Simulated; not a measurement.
SiRu (CsCl type, Pm-3m) at seven volumes, DFT-PBE with PAW potentials, scaled uniformly. One row is withheld.

```json
[
 {"V (Å³/atom)": "11.514", "P (GPa)": "?"},
 {"V (Å³/atom)": "11.893", "P (GPa)": "18.15"},
 {"V (Å³/atom)": "12.273", "P (GPa)": "8.31"},
 {"V (Å³/atom)": "12.652", "P (GPa)": "0.00"},
 {"V (Å³/atom)": "13.032", "P (GPa)": "-7.04"},
 {"V (Å³/atom)": "13.411", "P (GPa)": "-12.79"},
 {"V (Å³/atom)": "13.791", "P (GPa)": "-17.57"}
]
```

**Question.** Fit the shown pressures and predict the withheld one.

**Answer.** P = (3/2)B₀(x^(7/2) − x^(5/2))[1 + (3/4)(B′ − 4)(x − 1)] with x = (V₀/V)^(2/3). Least squares on the six rows gives V₀ = 12.650 Å³/atom, B₀ = 253 GPa, B′ = 4.97. At V = 11.514, x = 1.0647 and P = 30.09 GPa. The run itself gave 29.86 GPa.

The first step of the workflow began from a Materials Project structure, measured or hypothetical; the Crystallography Open Database copy checked does not list it. Its standing as an ambient phase is unchecked. Symmetry was held in the PBE relaxation; whether a distortion lowers the energy is not shown. No spin polarisation was allowed.

Potentials: the later of the program's two PAW sets.
